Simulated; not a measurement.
In HSE06 (plane waves, PAW), SrZrO3 in the cubic perovskite structure (Pm-3m) relaxes to a = 4.137 Å. Sr has 12 nearest neighbours from 2.93 Å (cuboctahedral); Zr has 6 nearest neighbours from 2.07 Å (octahedral).

It is gapped at this level: 4.89 eV (indirect). The valence maximum lies at R and the conduction minimum at Γ. Gap from HSE06 with spin–orbit coupling: 4.85 eV (at the special points and the edges found without it).

The bulk modulus is 168 GPa. Bader charges are Sr +1.66, Zr +2.70, O -1.45 e.

The workflow started from a Materials Project entry (that database holds measured and hypothetical structures alike); the Crystallography Open Database files this formula in space group No. 221, but the cells were not matched. Whether it is the stable phase at ambient conditions was not checked. The cell was relaxed with HSE06 under the symmetry of its start; its stability against distortions is not shown here. No spin polarisation was allowed. The hybrid was solved on a coarse mesh, the path and, where they were found, the r²SCAN edge points; its band edges are the extreme levels among these. Spin–orbit coupling is left out wherever it is not named.

Potentials: the later of the program's two PAW sets.
